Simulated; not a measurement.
## Mg2ZnS3: balancing the decomposition

Method: DFT PBE, scalar-relativistic, plane waves, PAW. Settings: cutoff 420 eV, Γ-centred meshes spaced at most about 0.3 Å⁻¹, and about 0.25 Å⁻¹ or finer for metals (2π included), Gaussian smearing. No spin polarisation.

Formation energies are uncorrected and refer to the elements' standard structures at the same level.

Temperature and zero-point effects are left out. The reference form of S is held partly by dispersion forces, which this level lacks.

A trial structure of Mg2ZnS3 (reached from: random cell; relaxed: space group P4/mmm (No. 123), a = 3.572 Å, c = 10.565 Å) has a formation energy of -0.680 eV/atom. At its composition the lowest mixture among the elements and 16 reference phases computed alike (known compounds that weren't computed, and may change it: Mg21Zn25, Mg4Zn7) consists of these:

```tsv
phase	source	ΔE_f (eV/atom)
MgS (Fm-3m)	textbook type	-1.444
ZnS (F-43m)	COD	-0.822
```

Question: Write the balanced decomposition and find its energy per atom, per formula unit and per mole of formula units.

Answer: Balancing Mg, Zn and S gives Mg2ZnS3 → 2 MgS + ZnS. The left side holds 6 atoms, and the products take 4/6 (MgS) and 2/6 (ZnS) of them. The mixture therefore lies at 4/6 × (-1.444) + 2/6 × (-0.822) = -1.237 eV/atom. The reaction energy is -1.237 − (-0.680) = -0.557 eV/atom. Times 6 atoms that is -3.342 eV per Mg2ZnS3, and times 96.485 it is -322 kJ per mole of Mg2ZnS3. Decomposition is downhill, so the trial structure is unstable against this mixture.
